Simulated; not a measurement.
Relaxed candidate structures of AgAuCl$_{4}$:

A. I4₁/amd, origin choice 1 (No. 141), tI24; a = b = 8.0408 Å, c = 9.2126 Å, α = β = γ = 90.00°; Cl 16h (0.303, 0.000, 0.051); Au 4b (0.000, 0.000, 0.500); Ag 4a (0.000, 0.000, 0.000)

B. P2/c (No. 13), mP12; a = 8.345 Å, b = 4.136 Å, c = 12.732 Å, α = γ = 90.00°, β = 129.31°; Ag 2f (0.500, 0.510, 0.250); Cl 4g (0.316, 0.047, 0.548); Cl 4g (0.151, 0.316, 0.191); Au 2a (0.000, 0.000, 0.000)

C. Cmmm (No. 65), oS12; a = 7.4261 Å, b = 7.5170 Å, c = 7.1018 Å, α = β = γ = 90.00°; Ag 2a (0.000, 0.000, 0.000); Au 2b (0.000, 0.500, 0.000); Cl 8o (0.281, 0.000, 0.228)

D. C2/c (No. 15), mS24; a = 12.7979 Å, b = 4.1385 Å, c = 13.1478 Å, α = γ = 90.00°, β = 117.23°; Ag 4e (0.000, 0.498, 0.250); Au 4a (0.000, 0.000, 0.000); Cl 8f (0.385, 0.463, 0.093); Cl 8f (0.133, 0.314, 0.148)

Put the candidates in order of energy per atom, lowest first, for r2SCAN (plane waves to 500 eV, PAW, scalar-relativistic).

D (reference, the lowest of the structures calculated here), B (+10 meV/atom), C (+69 meV/atom), A (+0.26 eV/atom)

Give each candidate's band gap.

No gap: A. B: 0.97 eV (no spin-orbit coupling); C: 0.56 eV (no spin-orbit coupling); D: 0.88 eV (no spin-orbit coupling).

Each run could gain symmetry but not lose that of its start, so entries can be saddle points. From databases, or of a type measured for this composition: C2/c, mS24; the others are generated cells (placed on structure types, drawn at random, substituted or restacked) that were not matched to a known phase here. Static energies at zero pressure. Each cell has its own k-point mesh; energy differences are given only to the digits this allows. All results are from runs without spin polarisation. In A, Au(III) sits in a distorted tetrahedron of Cl, where a d⁸ ion can carry a moment; a magnetic state could lie lower and have a gap. No Hubbard U is applied. Spin-orbit coupling is missing; with elements this heavy it can move band edges by tenths of an eV or more. Gaps of cells over 8 atoms come from the SCF mesh and high-symmetry points alone.
